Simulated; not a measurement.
## Is this In2SnTe2 stable against decomposition?

Level of theory: DFT PBE, scalar-relativistic, plane waves, PAW. Settings: cutoff 420 eV, Γ-centred meshes spaced at most about 0.3 Å⁻¹, and about 0.25 Å⁻¹ or finer for metals (2π included), Gaussian smearing. No spin polarisation.

The zero of energy is the elements' standard structures at the same level; no fitted shifts are applied. The references include grey tin.

These are static total energies at zero pressure. Spin–orbit coupling, which can matter for Te, is left out. The reference form of Te is held partly by dispersion forces, which this level lacks.

The competitors are the elements and 11 reference phases of this chemical system (from databases or known types, among them In2Te3, In2Te5, In3Te4, In4Te3, In7Te10, InSn2Te3, InSnTe2, InTe), relaxed at the same level; other known phases may be missing.

The candidate was reached from: EuMn2P2 type (P-3m1).

```
CELL_PARAMETERS angstrom
4.47383 0.00000 0.00000
-2.23692 3.87445 0.00000
0.00000 0.00000 9.80979
ATOMIC_POSITIONS crystal
In 0.66667 0.33333 0.61966
In 0.33333 0.66667 0.38034
Sn 0.00000 0.00000 0.00000
Te 0.66667 0.33333 0.19104
Te 0.33333 0.66667 0.80896
```

Question: Is it stable, and against what?

Answer: Not stable. Its formation energy is -0.217 eV/atom. The lowest competing mixture at this composition is this:

```csv
phase,space group,source,share of atoms,ΔE_f (eV/atom)
Sn,-,element,0.1000,0.000
In4Te3,Pnnm (No. 58),Materials Project,0.7000,-0.286
SnTe,Fm-3m (No. 225),Materials Project,0.2000,-0.288
```

The mixture lies at -0.258 eV/atom, and the candidate lies 41 meV/atom above it. The candidate matches no cell in the subsets of the Crystallography Open Database and the Materials Project at hand. That margin is within the range where metastable phases are often made. Whether it is a true minimum wasn't tested by phonons.
